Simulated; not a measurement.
**Is this FeI₃ stable against decomposition?**

All numbers below come from DFT PBE, scalar-relativistic, plane waves, PAW. All cells share a 420 eV cutoff and Γ-centred k meshes spaced at most about 0.3 Å⁻¹ (about 0.25 or finer for metals, 2π included). Spin is collinear.

The zero of energy is the elements' standard structures at the same level; no fitted shifts are applied.

These are static total energies at zero pressure. No dispersion correction is applied, so the spacing and binding between layers, chains or molecules are poorly described (FeI2 P-3m1). These runs have no spin–orbit coupling, which can matter for I. No Hubbard U is applied to the 3d shell of Fe. The reference form of I is held partly by dispersion forces, which this level lacks. Another magnetic order may lie lower.

The competitors are the elements and 1 reference phase of this chemical system (from databases or known types: FeI2), relaxed at the same level; other known phases may be missing.

The candidate was reached from: Nb3Os type (Fm-3m).

```xyz
4
Lattice="0.0000 3.9302 3.9302 3.9302 0.0000 3.9302 3.9302 3.9302 0.0000" Properties=species:S:1:pos:R:3 pbc="T T T"
Fe    0.0000    0.0000    0.0000
I     1.9651    1.9651    1.9651
I     5.8954    5.8954    5.8954
I     3.9302    3.9302    3.9302
```

The lowest competing mixture at this composition:

| phase | space group | source | share of atoms | ΔE_f (eV/atom) |
| --- | --- | --- | --- | --- |
| I | - | element | 0.2500 | -0.0001 |
| FeI2 | P-3m1 (No. 164) | Materials Project | 0.7500 | -0.094 |

The lowest database cell of I (-0.0001) lies slightly below the reference, hence the non-zero entry.

Question: What are the hull's energy here, the candidate's formation energy and its margin?

Answer: The hull lies at -0.071 eV/atom, the weighted sum of the last column. The candidate has 0.797 eV/atom, which is 0.87 eV/atom above it. The candidate matches no cell in the subsets of the Crystallography Open Database and the Materials Project at hand. The margin is far too high for a likely synthesis. It has the BiF3 (D0_3) type. It carries parallel moments up to 3.5 μB.
